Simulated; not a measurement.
**TiW₂C₂O₂ as a free-standing sheet: computed properties**

TiW2C2O2:
```yaml
crystal:
  lattice:
    - [2.94606, 0.00000, 0.00000]
    - [-1.47303, 2.55136, 0.00000]
    - [0.00000, 0.00000, 42.00000]
  atoms:
    - { symbol: O, position: [0.66667, 0.33333, 0.40924] }
    - { symbol: W, position: [0.33333, 0.66667, 0.43812] }
    - { symbol: C, position: [0.66667, 0.33333, 0.46909] }
    - { symbol: Ti, position: [0.00000, 0.00000, 0.50000] }
    - { symbol: C, position: [0.33333, 0.66667, 0.53091] }
    - { symbol: W, position: [0.66667, 0.33333, 0.56188] }
    - { symbol: O, position: [0.33333, 0.66667, 0.59076] }
```
The layer is periodic in x and y and isolated along z.

Method: the unnamed program at the PBE level (PAW). Lattice and atoms are relaxed at this level; other levels are named.

**Structure**

- In-plane lattice: a = 2.946 Å
- Distance between the outermost nuclei: 7.62 Å

**Electronic structure**

Electronic character: metallic
Work function: 6.67 eV
Gap with spin–orbit coupling: about 0.14 eV on the mesh and path

**Phonons**

Highest zone-centre frequency: 770 cm⁻¹
Dynamical stability at Γ: no clearly imaginary mode

Space group P-3m1 (ordered double-metal MXene-type). The layer was typed in or built on a layer type; whether it exists free-standing was not checked. The cell was relaxed with PBE under the symmetry of its start. No spin polarisation was allowed. No Hubbard U is applied. Without spin polarisation and U, an open-shell compound can come out a false metal. As this level gives no gap, phonon frequencies hold no LO–TO term and depend on the k-mesh and smearing (Fermi–Dirac, 0.1 eV here). Scalar-relativistic: spin–orbit coupling is off unless named, which matters more the heavier the elements.

Potentials: the later of the program's two PAW sets.
